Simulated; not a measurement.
BaO (rock salt, Fm-3m) at seven volumes, plane-wave PAW r²SCAN, scaled uniformly. One row is withheld.

| V (Å³/atom) | P (GPa) |
|---|---|
| 19.380 | 8.86 |
| 20.019 | 5.40 |
| 20.657 | 2.48 |
| 21.296 | 0.01 |
| 21.935 | -2.09 |
| 22.574 | -3.86 |
| 23.213 | ? |

Question: Fit the shown pressures and predict the withheld one.

Answer: Third-order Birch–Murnaghan: P = (3/2)B₀(x^(7/2) − x^(5/2))[1 + (3/4)(B′ − 4)(x − 1)] with x = (V₀/V)^(2/3). Least squares on the six rows gives V₀ = 21.298 Å³/atom, B₀ = 75.72 GPa, B′ = 4.54. At V = 23.213, x = 0.9442 and P = -5.36 GPa. The run itself gave -5.36 GPa.

The cell was relaxed with r²SCAN under the symmetry of its start. Spin–orbit coupling is left out wherever it is not named.

Potentials: the earlier of the program's two PAW sets. The files were generated under PBE; for other functionals the program regenerates the frozen cores, and for LDA and PBEsol the local potential too.
